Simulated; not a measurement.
A decomposition energy, worked out: Ta3AlN4

Method: DFT PBE, scalar-relativistic, plane waves, PAW. All cells share a 420 eV cutoff and Γ-centred k meshes spaced at most about 0.3 Å⁻¹ (about 0.25 or finer for metals, 2π included). No spin polarisation.

The zero of energy is the elements' standard structures at the same level (N₂ as a molecule); no fitted shifts are applied.

Temperature and zero-point effects are left out. These runs have no spin–orbit coupling, which can matter for Ta.

A trial structure of Ta3AlN4 (reached from: Ta and Al ordered on rock salt sites; relaxed: space group Pm-3m (No. 221), a = 4.380 Å) has a formation energy of -0.728 eV/atom. At its composition the lowest mixture among the elements and 11 reference phases computed alike (others may be missing) consists of these:

| phase | source | ΔE_f (eV/atom) |
| --- | --- | --- |
| AlN (P6_3mc) | COD | -1.368 |
| TaN (P-62m) | Materials Project | -1.164 |

**Question.** Write the balanced decomposition and find its energy per atom, per formula unit and per mole of formula units.

**Answer.** Balancing Ta, Al and N gives Ta3AlN4 → AlN + 3 TaN. The left side holds 8 atoms, and the products take 2/8 (AlN) and 6/8 (TaN) of them. The mixture therefore lies at 2/8 × (-1.368) + 6/8 × (-1.164) = -1.215 eV/atom. The reaction energy is -1.215 − (-0.728) = -0.487 eV/atom. Times 8 atoms that is -3.896 eV per Ta3AlN4, and times 96.485 it is -376 kJ per mole of Ta3AlN4. Decomposition is downhill, so the trial structure is unstable against this mixture.
